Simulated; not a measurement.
## AlN, first-principles data

AlN:
```yaml
crystal:
  lattice:
    - [5.29389, 0.00000, 0.00000]
    - [0.00000, 5.29389, 0.00000]
    - [0.00000, 0.00000, 3.10871]
  atoms:
    - { symbol: Al, position: [0.32286, 0.67714, 0.00000] }
    - { symbol: Al, position: [0.67714, 0.32286, 0.00000] }
    - { symbol: Al, position: [0.82286, 0.82286, 0.50000] }
    - { symbol: Al, position: [0.17714, 0.17714, 0.50000] }
    - { symbol: N, position: [0.31530, 0.31530, 0.00000] }
    - { symbol: N, position: [0.68470, 0.68470, 0.00000] }
    - { symbol: N, position: [0.18470, 0.81530, 0.50000] }
    - { symbol: N, position: [0.81530, 0.18470, 0.50000] }
```

Space group P4_2/mnm (No. 136); conventional cell a = b = 5.2939 Å, c = 3.1087 Å, α = β = γ = 90.00°.

Method: DFT-PBEsol with PAW potentials. Structure relaxed to zero pressure with the same functional. Other levels are named where they apply.

**Cell and energy**

| Property | Result |
|---|---|
| Volume per atom | 10.89 Å³ |
| Density | 3.12 g/cm³ |
| Formation energy from the elements (no fitted shifts) | -1.42 eV/atom |

**Electronic structure**

| Quantity | Result |
|---|---|
| Band gap | 3.75 eV (smallest direct gap 3.76 eV) |
| Valence-band maximum | on the M–Γ line, 88 % of the way from M |
| Conduction-band minimum | at Γ |
| Electron effective mass | 0.32, 0.32, 0.34 mₑ (principal values) |
| Hole effective mass | 0.46, 1.5, 3.6 mₑ (principal values) |
| HSE06 gap on the PBEsol cell | 5.15 eV |

**Mechanics**

| Item | Value |
|---|---|
| Bulk modulus (Birch–Murnaghan fit) | 186 GPa |
| Pressure derivative B′ | 3.6 |
| Elastic constants (relaxed ions, GPa) | C11 = 261, C12 = 145, C13 = 128, C33 = 399, C44 = 99.8, C66 = 128 |
| Mechanical stability | stable (all eigenvalues of C positive) |
| Hill bulk and shear moduli | 189 and 96.4 GPa |
| Young's modulus | 247 GPa |
| Poisson's ratio | 0.28 |
| Debye temperature from the elastic constants | 831 K |

**Dielectric response**

| Item | Value |
|---|---|
| Electronic dielectric constant ε∞ (DFPT) | 4.47 (xx = yy), 4.35 (zz) |
| Static dielectric constant ε0 (ions relaxed, cell fixed) | 8.83 (xx = yy), 7.31 (zz) |
| Born charges (a third of the trace) | Al +2.55, N -2.55 e |

**Phonons**

| Property | Result |
|---|---|
| Highest zone-centre frequency (without LO–TO term) | 804 cm⁻¹ |
| Zone-centre stability | no imaginary mode at Γ |
| Dynamical stability on the path | stable (no imaginary branch) |
| Zero-point energy | 95.6 meV/atom |
| Vibrational entropy at 300 K | 10.9 J/(K·mol of atoms) |

The start of the workflow was typed in or built on a structure type; neither database checked (COD, Materials Project) lists it. It is not the phase usual at ambient conditions (space group No. 186, 216). The PBEsol relaxation kept the symmetry of its start. The references are the lowest solids computed at this level, not always the standard phases (solids in place of the gases).

Potentials: the earlier of the program's two PAW sets. The files were generated under PBE; for other functionals the program regenerates the frozen cores, and for LDA and PBEsol the local potential too.
